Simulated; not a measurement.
Input file for the program:

Input:
```yaml
crystal:
  lattice:
    - [4.7119824986, 0.0, 0.0]
    - [0.0, 4.7119824986, 0.0]
    - [0.0, 0.0, 4.7119824986]
  atoms:
    - { symbol: Pr, position: [0.0, 0.0, 0.0] }
    - { symbol: In, position: [0.5, 0.0, 0.5] }
    - { symbol: In, position: [0.0, 0.5, 0.5] }
    - { symbol: In, position: [0.5, 0.5, 0.0] }
kpoints:
  mp_grid: { grid: [9, 9, 9] }
hamiltonian:
  xc: r2scan
  pseudopotentials: { kind: paw }
magnetization: { spin_polarized: true }
scf:
  occupations: { method: gaussian, width: 0.1 }
relax:
  f_tol: 0.01
  max_steps: 60
  cell: { stress_tol: 0.008 }
output: { eigenvalues: true, populations: true }
```

Output (shortened):

```
Pr: projections on atomic orbitals take those of the free atom [Kr 4d10] 4f3 5s2 5p6 5d0 6s2, of charge +0.00 (hamiltonian.pseudopotentials.projection_atoms) …
Pseudopotential: Pr, paw, valence charge 13
Pseudopotential: In, paw, valence charge 13
Functional definition: r2SCAN
Crystal: 4 atoms, lattice volume = 104.619 Å³
Basis set: ecut = 500 eV, 2601 PW (Γ), exchange–correlation on 144×144×144 points (64 copies of the dense FFT grid, shifted against one another)
Bands: 35, of which v1, the nominal top of the filled ones, is band 26 counted from 1 (25 counted from 0)
Symmetry: 48 space group operations
Space group: Pm-3m (ITA 221), of the structure as read, at distance tolerance 4.7e-5 Å
k-points: 35 of 729
Mixer restart at iter 1: flushing history
spin=Collinear: Kerker preconditioning applied to the charge; magnetization (m = ρ↑ − ρ↓) channel mixes plain (no charge-response kernel on spin).
Mixer restart at iter 13: flushing history
Mixer restart at iter 14: flushing history
Mixer restart at iter 15: flushing history
SCF 1 converged in 23 iterations: F = -23786.482827 eV  dr2 = 3.02e-9
relax step   1: F+E_penalty+E_count = -23786.48282671 eV  Δ(F+E_penalty+E_count) = +0.000e0 eV  max|allowed force component| = 0.0 eV/Å  Δτ_max = 0.0000 Å  P = -0.070 GPa  Ω = 104.619 Å³  (23 SCF iters, dr2 threshold 1.00e-7 eV, accepted)
Crystal: 4 atoms, lattice volume = 104.432 Å³
Starting moments: …; this step starts from the density that it was given
spin=Collinear: Kerker preconditioning applied to the charge; magnetization (m = ρ↑ − ρ↓) channel mixes plain (no charge-response kernel on spin).
SCF 2 converged in 14 iterations: F = -23786.482873 eV  dr2 = 5.11e-9
relax step   2: F+E_penalty+E_count = -23786.48287337 eV  Δ(F+E_penalty+E_count) = -4.666e-5 eV  max|allowed force component| = 0.0 eV/Å  Δτ_max = 0.0000 Å  P = +0.022 GPa  Ω = 104.432 Å³  energy of the carried Pulay correction = +1.829e-5 eV  (14 SCF iters, …
Crystal: 4 atoms, lattice volume = 104.477 Å³
spin=Collinear: Kerker preconditioning applied to the charge; magnetization (m = ρ↑ − ρ↓) channel mixes plain (no charge-response kernel on spin).
SCF 3 converged in 13 iterations: F = -23786.482872 eV  dr2 = 6.22e-10
relax step   3: F+E_penalty+E_count = -23786.48287205 eV  Δ(F+E_penalty+E_count) = +1.320e-6 eV  max|allowed force component| = 0.0 eV/Å  Δτ_max = 0.0000 Å  P =  0.000 GPa  Ω = 104.477 Å³  energy of the carried Pulay correction = +1.392e-5 eV  (13 SCF iters, …
Crystal: 4 atoms, lattice volume = 104.477 Å³
spin=Collinear: Kerker preconditioning applied to the charge; magnetization (m = ρ↑ − ρ↓) channel mixes plain (no charge-response kernel on spin).
SCF 4 converged in 12 iterations: F = -23786.482858 eV  dr2 = 4.85e-14
relax step   4: F+E_penalty+E_count = -23786.48285773 eV  Δ(F+E_penalty+E_count) = +1.433e-5 eV  max|allowed force component| = 0.0 eV/Å  Δτ_max = 0.0000 Å  P =  0.000 GPa  Ω = 104.477 Å³  stress off target by 3.44e-4 GPa  SCF on the basis re-selected at this …
the relaxation's final electronic state is not compared with the one that a single-point calculation of its input finds at the relaxed geometry …
SCF converged after 12 iterations
Stability not checked (another_mixer)
Magnetization: 2.6220 μB (27.3110 up, 24.6890 down)
Absolute magnetization: 2.6493 μB (∫|ρ↑−ρ↓|, with the PAW one-centre terms)
Spin contamination: 0.0505 ħ² per cell (⟨S²⟩ above its minimum at these occupations)
Per-site moments (μB) at R_I (Å): [(2.3428176568164, 1.3737755401733238), (0.0341627694264034, 1.3737755401733238), (0.03416276942640354, 1.3737755401733238), (0.0341627694264035, 1.3737755401733238)]
Free energy (F): -23786.482858 eV
Harris-Foulkes:  -23786.482858 eV  (|F-HF|=7.28e-12)
Internal energy: -23786.454393 eV  (E = F + TS)
E sigma→0 (E₀):  -23786.468625 eV
Entropy (-TS):   -0.028465 eV (-7.116 meV/atom)
Fermi energy:    11.591098 eV
--- Per-component energies (eV) ---
  E_band       = -63.828716
  E_kinetic    = 1066.149347
  E_local      = -3688.515494  (includes V_loc(G=0)·N_el)
  E_nonlocal   = 1169.837909
  E_hartree    = 1436.732420
  E_xc         = -820.331363
  E_vxc        = -595.032611  (∫ρ·V_xc dr)
  E_paw        = -18215.407702  (= ΣΔE_a)
  E_vpaw       = -926.581855  (= ΣTr[D̂ρ^β])
  E_aug_tail   = 0.000024  (compensation charges beyond the density's cutoff)
  E_vtau       = 36.849120  (kinetic-family band-sum trace: ∫τ·v_τ [+ j·A + Jᵃ·Aᵃ] dr)
  E_ewald      = -4737.922483
  E_core_change = 3.002950  (= ΣΔE_core)
  E_smearing   = -0.028465  (= −TS)
  E_closure    =  0.000000  (closes the sum)
  Σ components = -23786.482858   (vs F -23786.482858, Δ=0.00e0)
--- Forces (eV/Å), atoms counted from 1 ---
  atom   1  Pr     0.00000000     0.00000000     0.00000000
  atom   2  In     0.00000000     0.00000000     0.00000000
  atom   3  In     0.00000000     0.00000000     0.00000000
  atom   4  In     0.00000000     0.00000000     0.00000000
  max |Σ_I F_I| component: 0.0 eV/Å
--- Stress (GPa, compression-positive) ---
       -0.000344       0.000000       0.000000
        0.000000      -0.000344       0.000000
        0.000000       0.000000      -0.000344
  P = ⅓ Tr σ = -0.0003 GPa (-0.003 kbar)
--- Band table (eV; the first three rows and the last of 70) ---
  k-point 0 ↑: bands = ["-25.0911", "-6.7831", "-6.7831", "-6.7831", "-3.5726", "-3.5726", "-3.5726", "-3.5544", "-3.4048", "-3.4048", "-3.2794", "-3.2794", "-3.2794", "-3.1923", "-3.1923", "-3.0441", "-3.0237", "-3.0237", "-3.0237", "2.5041", "8.6540", …
  k-point 1 ↑: bands = ["-25.0907", "-6.8009", "-6.7863", "-6.7863", "-3.5691", "-3.5564", "-3.5564", "-3.5416", "-3.3994", "-3.3942", "-3.2828", "-3.2730", "-3.2730", "-3.1995", "-3.1921", "-3.0521", "-3.0408", "-3.0408", "-3.0236", "2.6143", "8.1077", …
  k-point 2 ↑: bands = ["-25.0897", "-6.8452", "-6.7945", "-6.7945", "-3.5599", "-3.5101", "-3.5101", "-3.5063", "-3.3857", "-3.3646", "-3.2920", "-3.2570", "-3.2570", "-3.2211", "-3.1919", "-3.0894", "-3.0894", "-3.0751", "-3.0236", "2.9376", "7.1046", …
  k-point 34 ↓: bands = ["-23.8871", "-5.9904", "-5.9834", "-5.9834", "-3.4577", "-3.4467", "-3.4467", "-3.4245", "-3.3898", "-3.3898", "-3.3796", "-3.2497", "-3.2421", "-3.2421", "-3.2187", "-3.2187", "-3.0566", "-3.0566", "-3.0459", "6.3154", "6.7074", …
--- Relaxed structure (3 steps of the walk, 3 accepted, 1 SCFs on fresh bases) ---
  F+E_penalty+E_count = -23786.48285773 eV   max|allowed force component| = 0.0 eV/Å   (the final SCF, on the basis selected at the relaxed cell)
  cell:  # Å, volume = 104.4769 Å³
    - [4.7098472741079735, 0.0, 0.0]
    - [0.0, 4.7098472741079735, 0.0]
    - [0.0, 0.0, 4.7098472741079735]
  atoms:
    - { symbol: Pr, position: [0.0, 0.0, 0.0] }
    - { symbol: In, position: [0.5, 0.0, 0.5] }
    - { symbol: In, position: [0.0, 0.5, 0.5] }
    - { symbol: In, position: [0.5, 0.5, 0.0] }
--- Löwdin populations: 4 sites ---
  site symbol       q [e]    m [muB]
     0     Pr     13.3158     2.5595
     1     In     12.8757     0.0184
     2     In     12.8757     0.0184
     3     In     12.8757     0.0184
  spilling = 0.001101 (of n_electrons = 52.000000)
```

Cost: very roughly 2.5 core-minutes on shared cores.

The workflow started from a Materials Project entry (that database holds measured and hypothetical structures alike); the Crystallography Open Database files this formula in space group No. 221, but the cells were not matched. Its standing as an ambient phase is unchecked. Symmetry was held in the r²SCAN relaxation; whether a distortion lowers the energy is not shown. The run started spin-polarised, from site moments that are left out of the input above, and ended ferromagnetic, the only order run, not a proven ground state. The cell computed holds one magnetic atom, so no antiferromagnetic order was within reach. The 4f shell is in the valence, and the state reached may lie above the lowest one. No Hubbard U is applied. Scalar-relativistic: spin–orbit coupling is off unless named, which matters more the heavier the elements.

Potentials: the later of the program's two PAW sets.

The program is a plane-wave DFT code.
